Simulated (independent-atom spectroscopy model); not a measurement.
## BiSeBr: ion backscattering

Material: BiSeBr, density 6.217 g/cm³ (from a DFT-relaxed cell). Simulated ion backscattering from a thin film (Rutherford cross sections with L'Ecuyer screening, mean atomic weights, no energy loss or resonances); ideal resolution, and atoms about as light as the ion give no peak.

Input settings:

```yaml
task: "rbs"
elements: ["Bi", "Se", "Br"]
counts: [1, 1, 1]
density: 6.217   # g/cm^3
ion: "H"
ion_energy: 0.1   # MeV
scattering_angle: 165   # deg
```

Conditions: 0.1 MeV ¹H ions, scattering angle 165°.

| energy (keV) | assignment | relative intensity | kinematic factor | cross section (b/sr) |
| --- | --- | --- | --- | --- |
| 95.1 | Se | 19.3 | 0.9511 | 147 |
| 95.2 | Br | 20.4 | 0.9516 | 155 |
| 98.1 | Bi | 100.0 | 0.9812 | 759 |

Question: How do the shares of the listed intensity compare with the atomic fractions?

Answer: Bi: 71.6 % of the intensity, 33.3 % of the atoms; Br: 14.6 % of the intensity, 33.3 % of the atoms; Se: 13.8 % of the intensity, 33.3 % of the atoms. The Rutherford cross section grows roughly as Z².
